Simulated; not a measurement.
Nb2O5 (C2/c) was relaxed and computed twice (plane waves, PAW), once with LDA and once with PBEsol.

```
                                                                                               run 1                                                                run 2
-------------------------------  -------------------------------------------------------------------  -------------------------------------------------------------------
cell                             a = 12.787 Å, b = 4.886 Å, c = 5.552 Å, α = γ = 90.00°, β = 104.35°  a = 12.716 Å, b = 4.835 Å, c = 5.487 Å, α = γ = 90.00°, β = 104.98°
gap (eV)                                                                                        2.60                                                                 2.64
ΔH_f (eV/atom)                                                                                 -2.66                                                                -2.77
electron conductivity mass (mₑ)                                                                  1.2                                                                  1.2
```

### Question
Which run used which functional?

### Answer
Run 1 is PBEsol, run 2 is LDA.

Standing as an ambient phase not checked: Nb2O5, C2/c (Nb on 8f, O on 8f, O on 4e, O on 8f). All cells were relaxed under the symmetry of their starts (and spin orders); stability against distortions was not tested throughout. Rows with no word on spin ran without spin polarisation. Scalar-relativistic: spin–orbit coupling is off unless named, which matters more the heavier the elements.

Potentials: the later of the program's two PAW sets.

The program is a plane-wave DFT code.

Formation energies count from the lowest solids of the elements computed at the same level, not from gases.
